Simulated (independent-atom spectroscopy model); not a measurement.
**Data sheet for GdSi₂Cu₂ from an independent-atom model**

Density 7.357 g/cm³ (from a cell in the Crystallography Open Database); formula mass 341 g/mol; mass fractions Gd 46.2 %, Si 16.5 %, Cu 37.3 %.

**X-ray fluorescence.** Simulated primary fluorescence of a thick homogeneous sample (Sherman equation, xraylib cascade cross sections); no secondary enhancement or detector response. Only a fixed set of main lines is modelled (Kα, Kβ; from Sc Lℓ, Lη, Lα, Lβ1-4,6,15, Lγ1-3; from Gd Mα and Mβ, which are rough), and Siegbahn partners within 80 eV are merged at their weighted mean. Lines under 1 keV or 0.3 % are left out.

Conditions: 59.54 keV photons, incidence 45°, take-off 45° from the surface.

| energy (keV) | assignment | relative intensity | depth (μm) |
| --- | --- | --- | --- |
| 6.054 | Gd Lα1,2 | 1.0 | 5.5 |
| 6.713 | Gd Lβ1 | 0.74 | 7.1 |
| 8.041 | Cu Kα1,2 | 0.41 | 4.3 |
| 42.309 | Gd Kα2 | 54.7 | 91 |
| 42.996 | Gd Kα1 | 100.0 | 92 |
| 48.551 | Gd Kβ3 | 11.9 | 100 |
| 48.695 | Gd Kβ1 | 23.1 | 100 |
| 49.962 | Gd Kβ2 | 8.1 | 110 |

The depth is the 1/e sampling depth of each line in this geometry.

**Photoelectron survey.** Simulated without chemical shifts from Dirac-Slater cross sections, dipole angular factors and TPP-2M paths; analyser transmission is flat. The TPP-2M gap parameter is set to 0, which shortens the paths if the solid is an insulator. Listed are full shells bound by more than 14 eV, with kinetic energy above 150 eV and area above 1 % of the strongest (a doublet is listed only if both partners pass the cuts on binding and kinetic energy, and then whole if its stronger partner passes 1 %); Auger lines and the 2s levels of N, O and F are left out, and shallow levels are bands in real solids.

Conditions: photon energy 1253.6 eV, 54.7° between source and analyser.

```
binding energy (eV)  assignment  relative intensity
               20.0       Gd 5p                 5.5
               36.0       Gd 5s                 1.9
               75.1    Cu 3p3/2                23.5
               77.3    Cu 3p1/2                12.2
               99.2    Si 2p3/2                 8.7
               99.8    Si 2p1/2                 4.5
              122.5       Cu 3s                12.3
              142.6       Gd 4d                67.5
              149.7       Si 2s                12.8
              271.0    Gd 4p3/2                21.1
              286.0    Gd 4p1/2                 9.1
              378.6       Gd 4s                 7.5
              932.7    Cu 2p3/2               100.0
              952.3    Cu 2p1/2                49.4
             1096.7       Cu 2s                19.5
```

**Electron-excited X-ray lines.** Line intensities are computed for a thin foil, without absorption or detector efficiency. Only a fixed set of main lines is modelled (Kα, Kβ; from Sc Lℓ, Lη, Lα, Lβ1-4,6,15, Lγ1-3; from Gd Mα and Mβ, which are rough), and Siegbahn partners within 80 eV are merged at their weighted mean. Lines under 0.5 % are left out.

Conditions: 200 keV beam, spectrum up to 20 keV.

| energy (keV) | assignment | relative intensity |
| --- | --- | --- |
| 0.811 | Cu Lℓ | 6.2 |
| 0.831 | Cu Lη | 1.5 |
| 0.929 | Cu Lα1,2 | 100.0 |
| 0.949 | Cu Lβ1 | 25.7 |
| 1.022 | Cu Lβ3,4 | 5.1 |
| 1.185 | Gd Mα1,2 | 27.5 |
| 1.217 | Gd Mβ | 11.0 |
| 1.740 | Si Kα1,2 | 86.3 |
| 1.836 | Si Kβ1,3 | 2.4 |
| 5.362 | Gd Lℓ | 2.0 |
| 6.050 | Gd Lη | 0.58 |
| 6.054 | Gd Lα1,2 | 47.6 |
| 6.687 | Gd Lβ4 | 4.1 |
| 6.713 | Gd Lβ1 | 21.3 |
| 6.832 | Gd Lβ3 | 5.9 |
| 7.102 | Gd Lβ2,15 | 8.1 |
| 7.790 | Gd Lγ1 | 3.7 |
| 8.041 | Cu Kα1,2 | 95.5 |
| 8.098 | Gd Lγ2,3 | 2.4 |
| 8.905 | Cu Kβ1,3 | 12.8 |
